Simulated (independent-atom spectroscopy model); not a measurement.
## Angle-resolved photoemission from 3.1 nm Nb₂O₅ on InP

Simulated: angle-resolved photoelectron peak ratio of a uniform film on a substrate, with effective attenuation lengths from TPP-2M inelastic mean free paths (nominal band gaps) corrected for elastic scattering by the single-scattering albedo, Dirac-Hartree-Slater cross sections, magic-angle geometry in the dipole approximation. Angles are from the surface normal. Film Nb₂O₅ (4.59 g/cm³) on InP (4.81 g/cm³), photon energy 9251.7 eV, peaks Nb 2p3/2 (film) and In 2p3/2 (substrate).

Attenuation lengths: 9.16 nm for the film peak in the film, 7.55 nm for the substrate peak in the film and 8.48 nm in the substrate.

The ratio is R = R∞·[1 − exp(−d/(L_f cos θ))]/exp(−d/(L_s cos θ)), with L_f and L_s the first two lengths and R∞ = 0.5037 the ratio of the bulk signals, which holds the third.

```
emission angle (°)  film/substrate ratio
                 0                 0.218
                10                 0.222
                20                 0.236
                30                 0.262
                40                 0.308
                45                 0.343
                50                 0.391
                55                 0.460
```
